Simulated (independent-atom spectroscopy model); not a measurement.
Simulated ion backscattering from a thin film (Rutherford cross sections with L'Ecuyer screening, mean atomic weights, no energy loss or resonances); ideal resolution, and atoms about as light as the ion give no peak. Conditions: 2.3 MeV ⁴He ions, scattering angle 160°.

Problem. Which composition gives this spectrum?

| energy (keV) | relative intensity |
| --- | --- |
| 1559 | 3.7 |
| 1988 | 100.0 |

In this model the signal per atom, relative to the largest, is 0.187 for the peak at 1559, 1.00 for the peak at 1988.

A. Ca₃Pd₂
B. CaPd₅
C. Ca₃Pd
D. CaPd

Solution. B. Assignments: 1559 Ca, 1988 Pd. Intensity over signal per atom gives Ca 3.7/0.187 ≈ 20, Pd 100.0/1.00 ≈ 100, in the ratio 1 : 5.
